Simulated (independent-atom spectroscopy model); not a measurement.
# Data sheet for TbSF from an independent-atom model

Density 7.025 g/cm³ (from a cell in the Crystallography Open Database); formula mass 210 g/mol; mass fractions Tb 75.7 %, S 15.3 %, F 9.0 %.

**X-ray optical constants.** Calculated from Henke scattering factors for independent atoms, n = 1 − δ + iβ; rough below about 100 eV and near edges. The attenuation length counts photoabsorption alone, and no critical angle is given where β exceeds 0.3 δ.

| hν (eV) | δ | β | attenuation length (μm) | critical angle (°) |
| --- | --- | --- | --- | --- |
| 85.2 | 4.478e-02 | 2.704e-02 | 0.0428 | – |
| 91.84 | 3.886e-02 | 2.319e-02 | 0.0463 | – |
| 523 | 2.782e-03 | 1.031e-03 | 0.183 | – |
| 670 | 1.719e-03 | 5.224e-04 | 0.282 | – |
| 676.8 | 1.674e-03 | 5.075e-04 | 0.287 | – |
| 1740 | 3.288e-04 | 1.395e-04 | 0.406 | – |
| 8047.8 | 1.742e-05 | 2.104e-06 | 5.83 | 0.338 |
| 12398.4 | 8.092e-06 | 6.917e-07 | 11.5 | 0.230 |
| 14800 | 5.708e-06 | 3.619e-07 | 18.4 | 0.194 |
| 22162.9 | 2.540e-06 | 8.049e-08 | 55.3 | 0.129 |

The total electron density is 1.81 per Å³.

**Electron-excited X-ray lines.** Simulated for a thin foil from relativistic binary-encounter-Bethe cross sections with tabulated yields, Coster-Kronig feeding and branching; no absorption or detector response. Only a fixed set of main lines is modelled (Kα, Kβ; from Sc Lℓ, Lη, Lα, Lβ1-4,6,15, Lγ1-3; from Gd Mα and Mβ, which are rough), and Siegbahn partners within 80 eV are merged at their weighted mean. Lines under 0.5 % are left out.

Conditions: 120 keV beam, spectrum up to 20 keV.

```
energy (keV)  assignment  relative intensity
       0.677     F Kα1,2                64.3
       1.239    Tb Mα1,2                66.5
       1.272       Tb Mβ                25.8
       2.307     S Kα1,2               100.0
       2.464     S Kβ1,3                 6.2
       5.546       Tb Lℓ                 4.0
       6.269    Tb Lα1,2                96.4
       6.284       Tb Lη                 1.1
       6.940      Tb Lβ4                 8.2
       6.977      Tb Lβ1                42.4
       7.097      Tb Lβ3                11.6
       7.116      Tb Lβ6                0.94
       7.367   Tb Lβ2,15                16.2
       8.105      Tb Lγ1                 7.4
       8.413    Tb Lγ2,3                 4.8
```

**Photoelectron survey.** Simulated survey. Each area is atoms × Dirac-Hartree-Slater cross section × dipole angular factor (unpolarised light) × TPP-2M mean free path, with flat transmission and tabulated elemental binding energies, so there are no chemical shifts. The TPP-2M gap parameter is set to 0, which shortens the paths if the solid is an insulator. At this photon energy non-dipole terms are ignored and TPP-2M is extrapolated. Listed are full shells bound by more than 14 eV, with kinetic energy above 150 eV and area above 1 % of the strongest (a doublet is listed only if both partners pass the cuts on binding and kinetic energy, and then whole if its stronger partner passes 1 %); Auger lines and the 2s levels of N, O and F are left out, and shallow levels are bands in real solids.

Conditions: photon energy 5414.7 eV, 45° between source and analyser.

Peaks as binding energy (eV) (assignment, relative intensity): 22.6 (Tb 5p3/2, 3.7), 28.7 (Tb 5p1/2, 2.2), 45.6 (Tb 5s, 2.4), 150.5 (Tb 4d, 33.5), 162.5 (S 2p3/2, 1.5), 163.6 (S 2p1/2, 0.76), 230.9 (S 2s, 5.3), 284.1 (Tb 4p3/2, 27.2), 322.4 (Tb 4p1/2, 15.3), 396.0 (Tb 4s, 13.2), 685.4 (F 1s, 8.6), 1241.1 (Tb 3d5/2, 90.5), 1276.9 (Tb 3d3/2, 65.0), 1611.0 (Tb 3p3/2, 100.0), 1768.0 (Tb 3p1/2, 53.3), 1968.0 (Tb 3s, 38.2), 2472.0 (S 1s, 52.9).
